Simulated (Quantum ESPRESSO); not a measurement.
**Quadrupole interaction in ZrO₂ (changed cell)**

```
CELL_PARAMETERS angstrom
      3.60017     0.00000     0.00000
      0.00000     3.60017     0.00000
      0.00000     0.00000     5.22516
ATOMIC_POSITIONS crystal
  Zr 0.00000 0.00000 0.00000
  Zr 0.50000 0.50000 0.50000
  O  0.00000 0.50000 0.30943
  O  0.00000 0.50000 0.80943
  O  0.50000 0.00000 0.19057
  O  0.50000 0.00000 0.69057
```
The cell was made here from a computed Materials Project entry: O3 and its equivalents moved by 0.04 Å along (0.00, 0.00, 1.00), space group kept. The parent is ZrO2 in P4₂/nmc. Stability against distortions was not tested. The run has no spin polarisation.

Principal values are ordered |Vxx| ≤ |Vyy| ≤ |Vzz|, η = (Vxx − Vyy)/Vzz, and C_Q = eQVzz/h is given by its size. Cores are frozen. Against all-electron runs on small test molecules, this scheme's |Vzz| missed by −2 to +6 % on O. Zr had no test against all-electron runs.

Quadrupole moments taken as inputs (sizes, barn, from the tables of PySCF and pymatgen): ⁹¹Zr 0.176, ¹⁷O 0.0256.

Q: What do the calculations give at each independent site (field gradients by a PBE PAW density (pw.x of a modified build of Quantum ESPRESSO, JTH datasets) with the all-electron reconstruction of Petrilli and co-workers, 22.5 Ha, k-mesh 6×6×5 through Γ)?

A: 
```csv
site,site symmetry,Vzz (a.u.),η_Q,∣C_Q∣ (MHz)
"Zr (atoms 1, 2)",-4m2,0.768,0.00,31.8 (⁹¹Zr)
"O (atoms 3, 4, 5, 6)",2mm,0.107,0.14,0.65 (¹⁷O)
```
